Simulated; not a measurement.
A starting guess for NbCuN$_{2}$:

```xyz
4
Lattice="1.5982 0.9227 5.9278 -1.5982 0.9227 5.9278 0.0000 -1.8454 5.9278" Properties=species:S:1:pos:R:3 pbc="T T T"
Nb     0.0000     0.0000     8.8917
Cu     0.0000     0.0000     0.0000
N      0.0000     0.0000     1.8840
N      0.0000     0.0000    15.8994
```

Spin-polarised; directions of the starting spins, atom by atom: ↑ ↑ 0 0.

### Question
What pressure and largest force component does the unnamed program at the PBEsol level (PAW) find here?

### Answer
-14.0 GPa and 0.08 eV/Å.

### Question
Cell and atoms are relaxed under the start's symmetry. What changes?

### Answer
The volume shrinks by 7.2 % and the energy changes by -45 meV/atom; space group R-3m. Structure at the end of this first relaxation, on a coarse k-mesh:
```xyz
4
Lattice="1.5607 0.9011 5.7670 -1.5607 0.9011 5.7670 0.0000 -1.8021 5.7670" Properties=species:S:1:pos:R:3 pbc="T T T"
Nb     0.0000     0.0000     8.6505
Cu     0.0000     0.0000     0.0000
N      0.0000     0.0000     1.8220
N      0.0000     0.0000    15.4789
```

The start of the workflow was typed in or built on a structure type; neither database checked (COD, Materials Project) lists it. Whether it is the stable phase at ambient conditions was not checked. The PBEsol relaxation kept the symmetry of its start; whether a distortion lowers the energy is not shown. The workflow began spin-polarised and lost its moments.

Potentials: the later of the program's two PAW sets.
